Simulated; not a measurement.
According to plane-wave PAW PBE, Ti in the hexagonal phase (P6/mmm; Ti on 1a, Ti on 2d) relaxes to a = 4.581 Å, c = 2.831 Å.

Electronic character: metallic (no gap).

This is a known high-pressure phase of the composition, computed here at zero pressure and temperature. The cell was relaxed with PBE under the symmetry of its start; whether a distortion lowers the energy is not shown. No spin polarisation was allowed. Axis ratios of metals converge slowly with the k-mesh, so a and c are less sure than the volume.

Potentials: the later of the program's two PAW sets.
